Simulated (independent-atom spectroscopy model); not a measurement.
# Nd₂As₄O₉: X-ray fluorescence

Material: Nd₂As₄O₉, density 5.167 g/cm³ (from a DFT-relaxed cell). Calculated with the Sherman equation for a thick sample under monochromatic light: primary fluorescence only, ideal detector. Only a fixed set of main lines is modelled (Kα, Kβ; from Sc Lℓ, Lη, Lα, Lβ1-4,6,15, Lγ1-3; from Gd Mα and Mβ, which are rough), and Siegbahn partners within 80 eV are merged at their weighted mean. Lines under 1 keV or 0.3 % are left out.

Conditions: 20.216 keV photons, incidence 30°, take-off 60° from the surface.

```
energy (keV)  assignment  relative intensity  depth (μm)
       5.228    Nd Lα1,2                 4.2         6.2
       5.722      Nd Lβ1                 3.0         7.4
       5.723      Nd Lβ4                0.65         7.4
       5.829      Nd Lβ3                 1.0         7.7
       6.090   Nd Lβ2,15                0.94         8.4
       6.604      Nd Lγ1                0.42         6.0
      10.532    As Kα1,2               100.0          11
      11.724    As Kβ1,3                17.3          13
      11.864      As Kβ2                0.65          13
```

The depth is the 1/e sampling depth of each line in this geometry.

No peak is listed for O: its lines are not excited, lie outside the range or fall under the cut.
